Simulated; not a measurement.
An unnamed-code run. Input:

Unnamed-code input:
```yaml
crystal:
  lattice:
    - [7.6220018933, 0.0, 0.0]
    - [-3.8110009466, 6.6008472673, 0.0]
    - [0.0, 0.0, 7.457]
  atoms:
    - { symbol: Sn, position: [0.0, 0.0, 0.0] }
    - { symbol: Se, position: [0.333333, 0.1666665, 0.205176] }
    - { symbol: Se, position: [0.6666666667, 0.3333333333, 0.794824] }
    - { symbol: Sn, position: [0.5, 0.5, 0.0] }
    - { symbol: Se, position: [0.8333335, 0.666667, 0.205176] }
    - { symbol: Se, position: [0.1666665, 0.8333335, 0.794824] }
    - { symbol: Sn, position: [0.5, 0.0, 0.0] }
    - { symbol: Se, position: [0.8333335, 0.1666665, 0.205176] }
    - { symbol: Se, position: [0.1666665, 0.333333, 0.794824] }
    - { symbol: Sn, position: [0.0, 0.5, 0.0] }
    - { symbol: Se, position: [0.3333333333, 0.6666666667, 0.205176] }
    - { symbol: Se, position: [0.666667, 0.8333335, 0.794824] }
    - { symbol: Sn, position: [0.0, 0.0, 0.5] }
kpoints:
  mp_grid: { grid: [4, 4, 4] }
hamiltonian:
  xc: r2scan
  pseudopotentials: { paw: { folder: ./paw }, kind: paw }
scf:
  occupations: { method: gaussian, width: 0.05 }
relax:
  f_tol: 0.02
  max_steps: 150
  cell: {}
output: { eigenvalues: true }
```

Output (shortened):

```
Relaxation: its limit of steps is 150 (relax.max_steps)
Pseudopotentials: kind: paw
Pseudopotential: Sn, paw, valence charge 14
Pseudopotential: Se, paw, valence charge 16
Functional definition: r2SCAN
Crystal: 13 atoms, lattice volume = 375.174 Å³
Basis set: ecut = 500 eV, 9507 PW (Γ), exchange–correlation on 240×240×240 points (64 copies of the dense FFT grid, shifted against one another)
Bands: 119, of which v1, the nominal top of the filled ones, is band 99 counted from 1 (98 counted from 0)
Symmetry: 12 space group operations
Space group: P-3m1 (ITA 164), of the structure as read, at distance tolerance 7.2e-5 Å
k-points: 13 of 64
PAW frozen core: Sn, regenerated for the run's functional
PAW frozen core: Se, regenerated for the run's functional
Initial density: superposition of atomic densities (chi_scale 0.1, normalization cell, long waves kept (reshape's long-wave potential 0.11 eV rms))
Initial wavefunctions: pseudopotential atomic-orbital guess
Eigensolver: davidson
Functional: x = r2scan, c = r2scan; τ floored in thin density (d = 2e-4 eV/Å³)
all-band conjugate gradients solve this SCF's bands
SCF 1 converged in 8 iterations: F = -74022.667805 eV  dr2 = 4.72e-8
relax step   1: F+E_penalty+E_count = -74022.66780476 eV  Δ(F+E_penalty+E_count) = +0.000e0 eV  max|allowed force component| = 1.227e0 eV/Å  Δτ_max = 0.0000 Å  P = +4.621 GPa  Ω = 375.174 Å³  (8 SCF iters, dr2 threshold 1.00e-7 eV, accepted)
density extrapolation: transplant  |δρ|_rms = 2.679e-2 e/Å³  SAD shift = 1.208e0 e/Å³
Crystal: 13 atoms, lattice volume = 401.015 Å³
Basis set: ecut = 500 eV, 10161 PW (Γ), exchange–correlation on 240×240×240 points (64 copies of the dense FFT grid, shifted against one another)
Initial density: handed on by an earlier stage of this run
Initial wavefunctions: those handed on with the density
SCF 2 converged in 8 iterations: F = -74022.930461 eV  dr2 = 1.14e-7
relax step   2: F+E_penalty+E_count = -74022.93046068 eV  Δ(F+E_penalty+E_count) = -2.627e-1 eV  max|allowed force component| = 7.564e-1 eV/Å  Δτ_max = 0.1998 Å  P = -3.073 GPa  Ω = 401.015 Å³  energy of the carried Pulay correction = -9.901e-4 eV  (8 SCF …
density extrapolation: transplant  |δρ|_rms = 2.405e-2 e/Å³  SAD shift = 3.727e-1 e/Å³
Crystal: 13 atoms, lattice volume = 394.715 Å³
Basis set: ecut = 500 eV, 10041 PW (Γ), exchange–correlation on 240×240×240 points (64 copies of the dense FFT grid, shifted against one another)
SCF 3 converged in 6 iterations: F = -74023.331361 eV  dr2 = 1.66e-7
relax step   3: F+E_penalty+E_count = -74023.33136128 eV  Δ(F+E_penalty+E_count) = -4.009e-1 eV  max|allowed force component| = 1.753e-1 eV/Å  Δτ_max = 0.0556 Å  P = -1.400 GPa  Ω = 394.715 Å³  energy of the carried Pulay correction = -7.549e-4 eV  (6 SCF …
density extrapolation: transplant  |δρ|_rms = 2.482e-2 e/Å³  SAD shift = 3.818e-1 e/Å³
Crystal: 13 atoms, lattice volume = 371.620 Å³
Basis set: ecut = 500 eV, 9427 PW (Γ), exchange–correlation on 240×240×240 points (64 copies of the dense FFT grid, shifted against one another)
SCF 4 converged in 7 iterations: F = -74023.397029 eV  dr2 = 5.35e-7
relax step   4: F+E_penalty+E_count = -74023.39702900 eV  Δ(F+E_penalty+E_count) = -6.567e-2 eV  max|allowed force component| = 9.438e-2 eV/Å  Δτ_max = 0.0653 Å  P = +0.768 GPa  Ω = 371.620 Å³  energy of the carried Pulay correction = +1.415e-4 eV  (7 SCF …
density extrapolation: transplant  |δρ|_rms = 2.572e-2 e/Å³  SAD shift = 1.490e-1 e/Å³
Crystal: 13 atoms, lattice volume = 379.854 Å³
Basis set: ecut = 500 eV, 9621 PW (Γ), exchange–correlation on 240×240×240 points (64 copies of the dense FFT grid, shifted against one another)
SCF 5 converged in 6 iterations: F = -74023.415999 eV  dr2 = 4.25e-7
relax step   5: F+E_penalty+E_count = -74023.41599854 eV  Δ(F+E_penalty+E_count) = -1.897e-2 eV  max|allowed force component| = 1.672e-2 eV/Å  Δτ_max = 0.0228 Å  P = -0.082 GPa  Ω = 379.854 Å³  energy of the carried Pulay correction = -1.844e-4 eV  (6 SCF …
density extrapolation: transplant  |δρ|_rms = 2.540e-2 e/Å³  SAD shift = 1.248e-2 e/Å³
Crystal: 13 atoms, lattice volume = 379.520 Å³
SCF 6 converged in 6 iterations: F = -74023.416307 eV  dr2 = 6.30e-10
relax step   6: F+E_penalty+E_count = -74023.41630727 eV  Δ(F+E_penalty+E_count) = -3.087e-4 eV  max|allowed force component| = 4.838e-3 eV/Å  Δτ_max = 0.0019 Å  P = -0.013 GPa  Ω = 379.520 Å³  energy of the carried Pulay correction = -1.713e-4 eV  (6 SCF …
Crystal: 13 atoms, lattice volume = 379.520 Å³
Basis set: ecut = 500 eV, 9621 PW (Γ), exchange–correlation on 240×240×216 points (64 copies of the dense FFT grid, shifted against one another)
Initial wavefunctions: pseudopotential atomic-orbital guess (no wavefunctions were taken with the density)
SCF 7 converged in 6 iterations: F = -74023.416576 eV  dr2 = 7.74e-12
relax step   7: F+E_penalty+E_count = -74023.41657552 eV  Δ(F+E_penalty+E_count) = -2.683e-4 eV  max|allowed force component| = 4.844e-3 eV/Å  Δτ_max = 0.0000 Å  P = -0.013 GPa  Ω = 379.520 Å³  stress off target by 1.93e-2 GPa  SCF on the basis re-selected at …
SCF converged after 6 iterations
Free energy (F): -74023.416576 eV
Harris-Foulkes:  -74023.416576 eV  (|F-HF|=1.46e-11)
Internal energy: -74023.412850 eV  (E = F + TS)
E sigma→0 (E₀):  -74023.414713 eV
Entropy (-TS):   -0.003725 eV (-0.287 meV/atom)
Fermi energy:    7.388963 eV
--- Per-component energies (eV) ---
  E_band       = -4007.494772
  E_kinetic    = 1718.440628
  E_local      = -30851.262824  (includes V_loc(G=0)·N_el)
  E_nonlocal   = -2109.095543
  E_hartree    = 15820.081063
  E_xc         = -1219.860959
  E_vxc        = -1197.569631  (∫ρ·V_xc dr)
  E_paw        = -39111.403467  (= ΣΔE_a)
  E_vpaw       = -3274.322894  (= ΣTr[D̂ρ^β])
  E_aug_tail   = 0.000413  (compensation charges beyond the density's cutoff)
  E_vtau       = 66.152887  (kinetic-family band-sum trace: ∫τ·v_τ [+ j·A + Jᵃ·Aᵃ] dr)
  E_ewald      = -18259.870688
  E_core_change = -10.441474  (= ΣΔE_core)
  E_smearing   = -0.003725  (= −TS)
  E_closure    =  0.000000  (closes the sum)
  Σ components = -74023.416576   (vs F -74023.416576, Δ=0.00e0)
--- Forces (eV/Å), atoms counted from 1 ---
  atom   1  Sn     0.00000000     0.00000000     0.00000000
  atom   2  Se    -0.00419542    -0.00242223    -0.00464705
  atom   3  Se     0.00000000     0.00000000    -0.00181745
  atom   4  Sn     0.00000000     0.00000000     0.00000000
  atom   5  Se     0.00000000     0.00484445    -0.00464705
  atom   6  Se    -0.00419542     0.00242223     0.00464705
  atom   7  Sn     0.00000000     0.00000000     0.00000000
  atom   8  Se     0.00419542    -0.00242223    -0.00464705
  atom   9  Se     0.00000000    -0.00484445     0.00464705
  atom  10  Sn     0.00000000     0.00000000     0.00000000
  atom  11  Se     0.00000000     0.00000000     0.00181745
  atom  12  Se     0.00419542     0.00242223     0.00464705
  atom  13  Sn     0.00000000     0.00000000     0.00000000
  max |Σ_I F_I| component: 1.30e-18 eV/Å
--- Stress (GPa, compression-positive) ---
       -0.019326       0.000000       0.000000
        0.000000      -0.019326       0.000000
        0.000000       0.000000      -0.000460
  P = ⅓ Tr σ = -0.0130 GPa (-0.130 kbar)
  The stress holds the Pulay correction. Without it, at fixed plane waves, as pw.x and ABINIT print it: P = -0.0194 GPa
  The stress includes an estimate of the error left by incomplete SCF convergence (largest component 0.0000 GPa).
--- Band table (eV; the first three rows and the last of 13) ---
  k-point 0: bands = ["-41.4598", "-41.4596", "-41.4595", "-41.4595", "-41.4594", "-41.4594", "-41.4500", "-41.4499", "-41.4497", "-41.4497", "-41.4496", "-41.4496", "-41.4479", "-41.4479", "-41.4478", "-41.4478", "-41.4475", "-41.4475", "-41.4125", …
  k-point 1: bands = ["-41.4598", "-41.4596", "-41.4595", "-41.4595", "-41.4594", "-41.4594", "-41.4500", "-41.4499", "-41.4497", "-41.4497", "-41.4496", "-41.4496", "-41.4479", "-41.4479", "-41.4478", "-41.4478", "-41.4475", "-41.4475", "-41.4125", …
  k-point 2: bands = ["-41.4597", "-41.4596", "-41.4595", "-41.4595", "-41.4594", "-41.4594", "-41.4499", "-41.4499", "-41.4497", "-41.4497", "-41.4496", "-41.4496", "-41.4479", "-41.4479", "-41.4478", "-41.4478", "-41.4475", "-41.4475", "-41.4125", …
  k-point 12: bands = ["-41.4597", "-41.4596", "-41.4596", "-41.4595", "-41.4595", "-41.4594", "-41.4499", "-41.4498", "-41.4497", "-41.4497", "-41.4497", "-41.4496", "-41.4479", "-41.4479", "-41.4478", "-41.4477", "-41.4476", "-41.4476", "-41.4125", …
  band table: 119 of 119 bands, residual norms ≤ 1.0e-3 eV
--- Relaxed structure (6 steps of the walk, 6 accepted, 1 SCFs on fresh bases) ---
  F+E_penalty+E_count = -74023.41657552 eV   max|allowed force component| = 4.844e-3 eV/Å   (the final SCF, on the basis selected at the relaxed cell)
to start a new deck from the relaxed geometry:
  cell:  # Å, volume = 379.5200 Å³
    - [7.831852720592038, -2.966224006399938e-11, 1.4833932627024923e-18]
    - [-3.9159263602703307, 6.7825834147458055, -2.026352880664088e-18]
    - [1.4512806103664905e-18, -1.451280610388554e-18, 7.144552156991562]
  atoms:
    - { symbol: Sn, position: [0.0, 0.0, -3.288138545205214e-19] }
    - { symbol: Se, position: [0.32870605471214664, 0.16435302735607338, 0.2280198612925687] }
    - { symbol: Se, position: [0.6666666666666666, 0.3333333333333332, 0.7794412658980169] }
    - { symbol: Sn, position: [0.4999999999999999, 0.5, -3.2881385452052114e-19] }
    - { symbol: Se, position: [0.8356469726439264, 0.6712939452878531, 0.2280198612925687] }
    - { symbol: Se, position: [0.16435302735607338, 0.8356469726439267, 0.7719801387074312] }
    - { symbol: Sn, position: [0.4999999999999999, 0.0, -3.2881385452052095e-19] }
    - { symbol: Se, position: [0.8356469726439266, 0.16435302735607332, 0.2280198612925687] }
    - { symbol: Se, position: [0.16435302735607332, 0.3287060547121467, 0.7719801387074312] }
    - { symbol: Sn, position: [0.0, 0.5, -3.2881385452052153e-19] }
    - { symbol: Se, position: [0.3333333333333332, 0.6666666666666666, 0.2205587341019831] }
    - { symbol: Se, position: [0.6712939452878532, 0.8356469726439266, 0.7719801387074312] }
    - { symbol: Sn, position: [0.0, 0.0, 0.49999999999999994] }
```

Cost: around 15 core-minutes (rough) on shared cores.

The start of the workflow was typed in or built on a structure type; neither database checked (COD, Materials Project) lists it. Whether it is the stable phase at ambient conditions was not checked. The cell was relaxed with r²SCAN under the symmetry of its start; its stability against distortions is not shown here. Spin–orbit coupling is left out wherever it is not named.

Potentials: the earlier of the program's two PAW sets. The files were generated under PBE; for other functionals the program regenerates the frozen cores, and for LDA and PBEsol the local potential too.

The unnamed code is a plane-wave DFT program.
